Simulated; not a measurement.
Crystals of one structure type (CsCl type), relaxed and computed with an electronic-structure code at the PBE level (PAW).

| crystal | a (Å) | ΔH_f (eV/atom) | B₀ by P(V) fit (GPa) | spin order and moments (μB) |
|---|---|---|---|---|
| NiGe | 2.977 | -0.06 | 132 | moments vanished |
| GeRh | 3.076 | -0.29 | 173 | not spin-polarised |
| GePd | ___ | ___ | ___ | not spin-polarised |
| InPd | 3.305 | -0.49 | 110 | not spin-polarised |
| HfGe | 3.352 | -0.26 | 116 | not spin-polarised |
| GeW | 3.136 | 0.41 | 208 | not spin-polarised |
| GePt | 3.189 | -0.12 | 145 | not spin-polarised |

**Question.** Complete the blanks.

**Answer.** 
- GePd, a (Å): 3.175
- GePd, ΔH_f (eV/atom): -0.25
- GePd, B₀ by P(V) fit (GPa): 117

Constructed cells (a structure type filled with these elements, in neither database checked): NiGe, CsCl type; GeRh, CsCl type; GePd, CsCl type; HfGe, CsCl type; GeW, CsCl type; GePt, CsCl type. Began spin-polarised and lost the moments: NiGe, CsCl type. All cells were relaxed under the symmetry of their starts (and spin orders); stability against distortions was not tested throughout. Rows with no word on spin ran without spin polarisation. Spin–orbit coupling is left out wherever it is not named.

Potentials: the later of the program's two PAW sets.

Formation energies count from the lowest solids of the elements computed at the same level, not from gases.
